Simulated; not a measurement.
Starting cell, MgSe (wurtzite):

```xyz
8
Lattice="8.3429 0.0000 0.0000 -2.0857 3.6126 0.0000 0.0000 0.0000 6.7160" Properties=species:S:1:pos:R:3 pbc="T T T"
Mg     2.0857     1.2042     3.3435
Mg     6.2572     1.2042     3.3435
Mg     0.0000     2.4084     6.7015
Mg     4.1715     2.4084     6.7015
Se     2.0857     1.2042     5.8910
Se     6.2572     1.2042     5.8910
Se     0.0000     2.4084     2.5330
Se     4.1715     2.4084     2.5330
```

The atoms are displaced by Q × the pattern below (from a DFPT mode at M = (0.5, 0.0, 0.0), largest move 1; Q in Å), at fixed cell. (q is in reciprocal vectors of the primitive cell; the cell shown is doubled to hold the pattern.)

```
atom       x       y      z
----  ------  ------  -----
Mg1    0.500  -0.866  0.000
Mg2   -0.500   0.866  0.000
Mg3    0.500  -0.866  0.000
Mg4   -0.500   0.866  0.000
Se5   -0.153   0.264  0.000
Se6    0.153  -0.264  0.000
Se7   -0.153   0.264  0.000
Se8    0.153  -0.264  0.000
```

All values below come from LDA (plane waves to 420 eV, PAW, scalar-relativistic). k mesh 9×9×5 (Γ-centred), Fermi-Dirac smearing 0.05 eV. The energy includes the smearing's −TS. MgSe was relaxed with its symmetry unable to fall. This structure of MgSe comes from the Materials Project and wasn't matched to a measured cell, so whether it has been observed is unchecked; the measured ambient cells at hand have space group No. 225. The zero of ΔE is the undisplaced structure.

| Q (Å) | ΔE (meV/cell) |
|---|---|
| -0.180 | 599 |
| -0.150 | 412 |
| -0.120 | withheld |
| -0.090 | 146 |
| -0.060 | 65 |
| -0.030 | 16 |
| 0.000 | 0 |
| 0.030 | 16 |
| 0.060 | 65 |
| 0.090 | 146 |
| 0.120 | withheld |
| 0.150 | 412 |
| 0.180 | 599 |

### Question
Fit an even polynomial form (powers 2, 4) to the given rows and predict ΔE at Q = -0.120.

### Answer
Least squares on the 11 given rows: ΔE = (17900)·Q² + (18070)·Q⁴, in meV/cell with Q in Å; root-mean-square residual 0.2 meV/cell. At -0.120 the fit gives 262 meV/cell; the calculation gives 262 meV/cell, the same to the digits shown. The quadratic term alone would give 258 meV/cell.

(For displaced atoms, the force is minus the slope of the energy, and its curvature is a force constant, which sets phonon frequencies.)
